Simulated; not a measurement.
Cu: stiffness from a series of strains

```yaml
crystal:
  lattice:
    - [0.00000, 1.80750, 1.80750]
    - [1.80750, 0.00000, 1.80750]
    - [1.80750, 1.80750, 0.00000]
  atoms:
    - { symbol: Cu, position: [0.00000, 0.00000, 0.00000] }
```

The cell comes from COD entry 5000216, which wasn't checked; take it as a given geometry.

The calculation used DFT, PBEsol, all-electron LAPW, scalar-relativistic.

Settings: a Γ-centred 19×19×19 k mesh, Fermi–Dirac smearing of 0.08 eV, basis error target 0.25 meV/atom, no spin polarisation.

The strain is applied along the Cartesian axes of the cell as listed (the other components stay zero). Fractional coordinates are held (clamped ions).

σ is the change of stress from the unstrained cell, whose pressure is -6.54 GPa (positive in compression); in σ tension is positive, so slopes are stress–strain coefficients at that pressure. In a metal the k mesh adds noise.

Only quantities that a quadratic follows smoothly over the whole series are listed; rougher ones are left out.

```tsv
εzz	σzz (GPa)	σxx (GPa)
-0.0300	-5.39	-4.02
-0.0200	-3.47	-2.59
-0.0100	-1.68	-1.25
0.0000	0.00	0.00
0.0100	1.61	1.14
0.0300	4.63	3.13
```

Problem. Fit the series and read off the stiffness at zero strain.

Solution. Least-squares fits y = p0 + p1 x + p2 x² to the rows give σzz (GPa): p1 = 167, p2 = -430; σxx (GPa): p1 = 119, p2 = -490. So C11 = 167 GPa and C12 = 119 GPa, which gives B = (C11 + 2 C12)/3 = 135 GPa.

Problem. One run, at εzz = 0.0200, is withheld. Predict its row.

Solution. The fits give 3.17, 2.18; the run gave 3.15, 2.18.

Cost: 7 timed runs behind this took 22 to 51 s of wall time each (median 25 s), on one thread of Arm Neoverse V1 or Intel Xeon 6975P-C (Granite Rapids). Launch command: `dft run input.yaml --threads 1 --pin off --max-ram 3072MiB --backend cpu --events-out ev --progress --plain --runs-dir out`. The hosts were shared with other jobs. The program was a development build.
